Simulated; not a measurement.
**Step by step: ThGa₂, atoms 2, 3 slide by one cell vector a**

The calculation used DFT, LDA, PAW with the program's default frozen-core files, scalar-relativistic.

Command: `dft run input.yaml --threads 4 --pin off --max-ram 6144MiB --backend cpu --events-out ev --progress --plain --runs-dir out` The run took 19 min on 4 threads of Arm Neoverse N1, on a shared host, peak memory 1.5 GiB.

```yaml
crystal:
  lattice:
    - [4.249, 0.0, 0.0]
    - [-2.1245, 3.6797419407, 0.0]
    - [0.0, 0.0, 4.253]
  atoms:
    - { symbol: Th, position: [0.0, 0.0, 0.0] }
    - { symbol: Ga, position: [0.3333333333, 0.6666666667, 0.5] }
    - { symbol: Ga, position: [0.6666666667, 0.3333333333, 0.5] }
kpoints:
  mp_grid: { grid: [6, 6, 5] }
scf:
  occupations: { method: fermi_dirac, width: 0.05 }
hamiltonian:
  xc: lda
  pseudopotentials: { kind: paw }
output:
  forces: true
neb:
  images: 5
  f_tol: 0.05
  max_iterations: 40
  relax_end_points: true
  final_atoms:
    - { symbol: Th, position: [0.0, 0.0, 0.0] }
    - { symbol: Ga, position: [1.3333333333, 0.6666666667, 0.5] }
    - { symbol: Ga, position: [1.6666666667, 0.3333333333, 0.5] }
```

Spin–orbit coupling is left out, though it moves levels of the heavy atoms by tenths of an eV or more.

The cell comes from COD entry 1523446, which wasn't checked; take it as a given geometry.

Energies of the images in meV per cell, from the first image of the last iteration (-20288.3004 eV):

```
iteration  image 0  image 1  image 2  image 3  image 4  image 5  image 6
        0        0     1274     4625     6438     4625     1274        0
        1        0     1208     3523     4568     3523     1208        0
        3        0     1408     2830     2654     2830     1408        0
        5        0     1813     2343      850     2343     1813        0
        7        0     2041     1920       30     1920     2041        0
        9        0     1941     2384       18     1951     2024        0
       11        0     1216     2640      698     1440     2237        0
       13        0     1315     2658      560     1495     2216        0
       15        0     1351     2659      505     1524     2205        0
       17        0     1343     2631      479     1537     2195        0
       19        0     1131     2580      512     1619     1983        0
```

Question: Give the energy profile of the last iteration and its highest point.

Answer: 0, 1166, 2579, 490, 1619, 1998, 0 meV; the highest image, number 2, lies 2579 meV over the first. All periodic images of the moving atoms move together, so this isn't the barrier of a lone defect. With so few images, further maxima between them can be missed.

Question: What are the positions (Å) and forces (eV/Å) of that image?

Answer: 
```
Th    0.2370    0.0003    0.0001     0.007  -0.005  -0.002
Ga    1.2977    1.8405    1.8545     0.003   0.010  -0.001
Ga    3.4224    1.8390    2.3984    -0.010  -0.004   0.003
```
